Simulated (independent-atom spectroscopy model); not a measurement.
## Angle-resolved photoemission from 6 nm InSb on MgO

Simulated: angle-resolved photoelectron peak ratio of a uniform film on a substrate, with effective attenuation lengths from TPP-2M inelastic mean free paths (nominal band gaps) corrected for elastic scattering by the single-scattering albedo, Dirac-Hartree-Slater cross sections, magic-angle geometry in the dipole approximation. Angles are from the surface normal. Film InSb (5.67 g/cm³) on MgO (3.58 g/cm³), photon energy 5414.7 eV, peaks Sb 2p3/2 (film) and Mg 1s (substrate).

Attenuation lengths: 2.46 nm for the film peak in the film, 6.86 nm for the substrate peak in the film and 7.19 nm in the substrate.

The ratio is R = R∞·[1 − exp(−d/(L_f cos θ))]/exp(−d/(L_s cos θ)), with L_f and L_s the first two lengths and R∞ = 1.182 the ratio of the bulk signals, which holds the third.

| emission angle (°) | film/substrate ratio |
| --- | --- |
| 0 | 2.59 |
| 10 | 2.63 |
| 20 | 2.77 |
| 30 | 3.05 |
| 40 | 3.55 |
| 45 | 3.94 |
| 50 | 4.50 |
| 55 | 5.35 |
